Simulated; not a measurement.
SiC₃ in space group P-4m2 (No. 115; C on 1a, C on 2g, Si on 1c) under volume change, PBE (plane waves, PAW), shape and atoms relaxed at each volume.

```csv
V (Å³/atom),E − E(relaxed) (meV/atom),P (GPa),gap on the k-mesh (eV)
7.350,65.2,31.03,1.15
7.592,(withheld),(withheld),(withheld)
7.834,6.5,8.85,1.30
8.077,0.0,0.00,1.37
8.319,5.9,-7.65,1.43
8.561,22.6,-14.23,1.49
8.804,(withheld),(withheld),(withheld)
```

Some entries are withheld; supply them.


- 8.804, E − E(relaxed) (meV/atom): 48.5
- 8.804, P (GPa): -19.89
- 8.804, gap on the k-mesh (eV): 1.54
- 7.592, E − E(relaxed) (meV/atom): 27.5
- 7.592, P (GPa): 19.12
- 7.592, gap on the k-mesh (eV): 1.23

What does a third-order Birch–Murnaghan fit give for V₀, B₀ and B′?

V₀ = 8.08 Å³/atom, B₀ = 274 GPa, B′ = 3.9.

How does the gap respond to pressure near equilibrium?

dE_g/d ln V ≈ 2.1 eV, so dE_g/dP = −(dE_g/d ln V)/B₀ ≈ -7.8 meV/GPa (for the gap sampled on this mesh).

The start of the workflow was typed in or built on a structure type; neither database checked (COD, Materials Project) lists it. Its standing as an ambient phase is unchecked. The PBE relaxation kept the symmetry of its start; whether a distortion lowers the energy is not shown. Its formation energy is positive at this level, so the cell may be metastable or incomplete.

Potentials: the earlier of the program's two PAW sets.
